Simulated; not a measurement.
Eu:
```xyz
1
Lattice="-2.1171 2.1171 2.1171 2.1171 -2.1171 2.1171 2.1171 2.1171 -2.1171" Properties=species:S:1:pos:R:3 pbc="T T T"
Eu     0.0000     0.0000     0.0000
```
Starting moments (μB, in the order of the atoms Eu): 7.2.

Relaxed with PBEsol.

Which orbitals make up the states near the Fermi level in PBEsol in a plane-wave PAW code?

Within 0.5 eV of the Fermi level: Eu 4f 79 %, Eu 5d 19 %. Projections are on Löwdin-orthogonalised atomic valence shells; empty p or d shells of many metals are not among them.

Tabulate the density of states.

States/eV per cell of 1 atom, in 0.25 eV bins, energy from the Fermi level.

```
E (eV)  total  Eu 4f  Eu 5d  Eu 6s
------  -----  -----  -----  -----
-4.60    0.00   0.00   0.00   0.00
-4.35    0.02   0.00   0.00   0.02
-4.10    0.04   0.00   0.00   0.04
-3.85    0.06   0.00   0.00   0.05
-3.60    0.09   0.00   0.01   0.08
-3.35    0.13   0.00   0.01   0.11
-3.10    0.16   0.00   0.02   0.13
-2.85    0.20   0.00   0.03   0.15
-2.60    0.24   0.00   0.05   0.17
-2.35    0.30   0.00   0.08   0.19
-2.10    0.38   0.00   0.14   0.21
-1.85    0.57   0.01   0.30   0.23
-1.60    0.67   0.01   0.39   0.23
-1.35    0.75   0.03   0.47   0.22
-1.10    1.25   0.12   0.88   0.21
-0.85    1.40   0.35   0.85   0.16
-0.60   12.54  11.51   0.85   0.13
-0.35   15.97  14.97   0.82   0.13
-0.10    1.36   0.34   0.92   0.08
0.15     1.49   0.19   1.23   0.03
0.40     1.81   0.16   1.56   0.03
0.65     1.65   0.12   1.38   0.07
0.90     2.24   0.11   1.83   0.14
1.15     2.15   0.08   1.88   0.07
1.40     2.04   0.08   1.75   0.10
1.65     1.76   0.09   1.42   0.12
1.90     0.95   0.06   0.80   0.03
2.15     0.71   0.06   0.63   0.02
2.40     0.75   0.06   0.65   0.02
2.65     0.82   0.06   0.70   0.03
2.90     1.02   0.14   0.82   0.03
3.15     1.33   0.27   0.99   0.03
3.40     1.71   0.49   1.14   0.03
3.65     2.56   1.24   1.21   0.04
3.90     5.88   4.52   1.16   0.08
4.15     8.31   7.09   1.01   0.11
4.40    13.32  11.07   1.93   0.22
4.65     2.75   0.98   1.46   0.18
```

Space group Im-3m (bcc (W type)). Symmetry was held in the PBEsol relaxation. Spin order of the final state: ferromagnetic, chosen from 3 collinear starts compared on coarse meshes (ties went to the first, and starts can fall back to one state), not a proven ground state. Textbook magnetic order: helical. The volume lies over 15 % below that of the usual cell of this phase: another minimum, or an error of the functional. Caveat: open 4f shells can settle in a state that is not the lowest. No Hubbard U is applied. Spin–orbit coupling is left out wherever it is not named.

Potentials: the later of the program's two PAW sets.
